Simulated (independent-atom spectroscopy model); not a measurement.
Calculated by the mixture rule from the Elam, Ravel and Sieber tables (narrow beam). Densities come from database cells, mostly DFT-relaxed, and some compounds are hypothetical. Photon energy 122.1 keV.

Question: Which material comes closest to a target of 0.38 for narrow-beam half-value layer (mm)?
A. GdAl₇Au₃ (7.905 g/cm³)
B. Ba₂IBrF₂ (5.051 g/cm³)
C. Ba₄WN₄Cl₂ (5.019 g/cm³)
D. TbMnB₄ (7.302 g/cm³)
E. Sm₃Dy (7.497 g/cm³)
F. Ce₂Si₃ (5.351 g/cm³)

Answer: A. The values are GdAl₇Au₃ 0.380; Sm₃Dy 0.514; TbMnB₄ 0.747; Ba₄WN₄Cl₂ 0.967; Ce₂Si₃ 1.12; Ba₂IBrF₂ 1.30.
